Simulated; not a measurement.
MoP in space group P-6m2 (No. 187; Mo on 1a, P on 1d), a = b = 3.1914 Å, c = 3.1568 Å, α = β = 90.00°, γ = 120.00°.

Relaxed with LDA in a plane-wave PAW code. Indices refer to the conventional cell of P-6m2, a = b = 3.191 Å, c = 3.157 Å, α = β = 90.00°, γ = 120.00°.

Problem. Simulate the powder diffraction pattern (Co Kα, λ = 1.79026 Å; lines above 1 %) up to 2θ = 90°.

Solution. Simulated powder pattern, Co Kα, λ = 1.79026 Å (kinematic, ideal powder, no thermal factors, no anomalous dispersion; the 30 strongest lines at most, above 1 %, up to 2θ = 90°):

| 2θ (°) | d (Å) | I/Imax (%) | hkl |
|---|---|---|---|
| 32.95 | 3.157 | 19 | (0001) |
| 37.79 | 2.764 | 66 | (1 0 -1 0) |
| 50.99 | 2.079 | 100 | (1 0 -1 1) |
| 68.24 | 1.596 | 25 | (1 1 -2 0) |
| 69.10 | 1.578 | 8.2 | (0002) |
| 77.89 | 1.424 | 10 | (1 1 -2 1) |
| 80.74 | 1.382 | 7.5 | (2 0 -2 0) |
| 81.55 | 1.371 | 15 | (1 0 -1 2) |
| 90.00 | 1.266 | 21 | (2 0 -2 1) |

Symmetry was held in the LDA relaxation. The run is not spin-polarised.

Potentials: the earlier of the program's two PAW sets. The files were generated under PBE; for other functionals the program regenerates the frozen cores, and for LDA and PBEsol the local potential too.
